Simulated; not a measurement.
# Data sheet: AgW (DFT)

AgW:
```
AgW
1.0
    2.66015     0.00000     0.00000
    0.00000     2.66015     0.00000
    0.00000     0.00000     4.48203
Ag W
1 1
Direct
  0.00000   0.00000   0.00000
  0.50000   0.50000   0.50000
```

Space group P4/mmm (No. 123), L1₀ or tetragonal B2; conventional cell a = b = 2.660 Å, c = 4.482 Å, α = β = γ = 90.00°.

Method: PBEsol (plane waves, PAW). Geometry: relaxed at this level of theory. Other levels are named where they apply.

**Cell and energy**

```yaml
volume_per_atom: 15.86 Å³
density: 15.27 g/cm³
Formation energy from the elements (no fitted shifts): 0.64 eV/atom
```

**Electronic structure**

```yaml
electronic_character: metallic (no gap)
Density of states at the Fermi level: 0.70 states/eV per atom (mean over ±0.08 eV)
Gap with spin–orbit coupling: none (metallic)
```

**Mechanics**

```yaml
Bulk modulus (Birch–Murnaghan fit): 215 GPa
Pressure derivative B′: 5.0
Elastic constants (relaxed ions, GPa): C11 = 451, C12 = 115, C13 = 147, C33 = 283, C44 = 104, C66 = -6.7
mechanical_stability: unstable (C has a negative eigenvalue)
```

**Phonons**

```yaml
highest_zone_centre_frequency: 23.8 meV
zone_centre_stability: no imaginary mode at Γ
```

The start of the workflow was typed in or built on a structure type; neither database checked (COD, Materials Project) lists it. Whether it is the stable phase at ambient conditions was not checked. Symmetry was held in the PBEsol relaxation. No spin polarisation was allowed. Its formation energy is positive at this level, so the cell may be metastable or incomplete. As this level gives no gap, shear constants depend on the k-mesh and smearing (Fermi–Dirac, 0.1 eV here). As this level gives no gap, phonon frequencies hold no LO–TO term and depend on the k-mesh and smearing (Fermi–Dirac, 0.1 eV here). Axis ratios of metals converge slowly with the k-mesh, so a and c are less sure than the volume. On the denser mesh and wider smearing of the elastic run this cell carries a stress of 0.7 GPa. The references are the lowest solids computed at this level, not always the standard phases. Spin–orbit coupling is left out wherever it is not named.

Potentials: the earlier of the program's two PAW sets. The files were generated under PBE; for other functionals the program regenerates the frozen cores, and for LDA and PBEsol the local potential too.
